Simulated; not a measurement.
# Field gradients of Cs₄MnSb₂Cl₁₂ from run to run

Cell of run 1: a Materials Project structure (computed, not necessarily an observed phase).

```xyz
19
Lattice="6.6550 -3.8387 0.0000 6.6550 3.8387 0.0000 -4.3897 0.0000 12.4370" Properties=species:S:1:pos:R:3 pbc="T T T"
Cs    4.4727    0.0000   10.8100
Cs    4.4476    0.0000    1.6270
Cs    8.9009    0.0000    7.7033
Cs    0.0194    0.0000    4.7337
Mn    4.4602    0.0000    6.2185
Sb    0.0295    0.0000    9.3625
Sb    8.8908    0.0000    3.0745
Cl    5.5089    1.7902    7.6810
Cl    3.4114    1.7902    4.7560
Cl    3.4114   -1.7902    4.7560
Cl    5.5089   -1.7902    7.6810
Cl    2.4056    0.0000    7.6977
Cl    6.5148    0.0000    4.7393
Cl    1.0597    1.7914   10.7903
Cl    7.8606    1.7914    1.6467
Cl    7.8606   -1.7914    1.6467
Cl    1.0597   -1.7914   10.7903
Cl   -2.0373    0.0000   10.7835
Cl   10.9576    0.0000    1.6535
```

Atoms are numbered from 1 in the order listed; like atoms form one site, named after its first atom.

All runs are DFT with the program (plane waves and PAW, scalar-relativistic unless spin–orbit coupling is named, Γ-centred meshes, Fermi–Dirac smearing where given) in this cell. Start moments of run 1 as typed (μB): 5 on each Mn, none on the rest.

Run 1: PBE, with a start moment, atoms as given; 420 eV, 4×4×3 k-points, smearing 0.02 eV.
Run 2: r2SCAN, with a start moment, atoms as given; 500 eV, 4×4×3 k-points, smearing 0.02 eV.
Run 3: PBE+U, with a start moment, atoms as given; 420 eV, 4×4×3 k-points, smearing 0.02 eV (U = 4.9 eV on Mn d).

```csv
run,Cs1 V_zz (η),Sb V_zz (η),Cl8 V_zz (η),Cl14 V_zz (η),Cl18 V_zz (η),absolute moment (μB)
1,-1.12 (0.04),-8.65 (0.01),11.09 (0.01),15.17 (0.02),15.24 (0.02),5.1
2,?,?,?,?,?,?
3,-1.14 (0.04),-8.86 (0.01),10.57 (0.01),15.21 (0.02),15.27 (0.02),5.1
```

V_zz in 10²¹ V/m²; 5 of the 7 sets of like atoms are followed.

(1) Estimate the row of run 2.

Answers

(1) Cs1: -1.15 (0.04); Sb: -9.76 (0.01); Cl8: 10.04 (0.00); Cl14: 15.04 (0.02); Cl18: 15.10 (0.02); absolute moment (μB): 5.1. It lies nearest to run 3, from whose tensors on these sites it differs by 0.90 at most (largest principal value of the difference, on Sb). Taken one at a time, the functional (r2SCAN with its higher cutoff) moves the tensors on these sites by up to 1.11 (largest principal value of the change, on Sb), the Hubbard term by 0.52 (Cl8).

Without spin–orbit coupling (the program notes it for Cs and Sb) the gradients can shift by some per cent, and by up to a factor of two, as the program warns. With these PAW files V_zz is typically within 2 to 3 % of all-electron values, but misses above 10 % occur on Sb. The magnetic order is the one that the run reached from its start moments, not necessarily the measured one. For runs 1, 2, 3: All moments are parallel here, as the start or the cell imposes; many such compounds order antiparallel, where fields and spin densities carried over to other atoms largely cancel. In run 2 the program didn't check the stability of the electronic state in full, so a lower one may lie near. In run 2 the atoms aren't at the calculated equilibrium (largest force 0.26 eV/Å).

Run times: 3 timed runs behind this (inputs of 19 atoms) needed 5.9 to 13 min of wall time each, on 2 threads of Arm Neoverse N1. Launch command: `dft run input.yaml --threads 2 --pin off --max-ram 5120MiB --backend cpu --events-out ev --progress --plain --runs-dir out`. The hosts were shared with other jobs. The program was a development build.
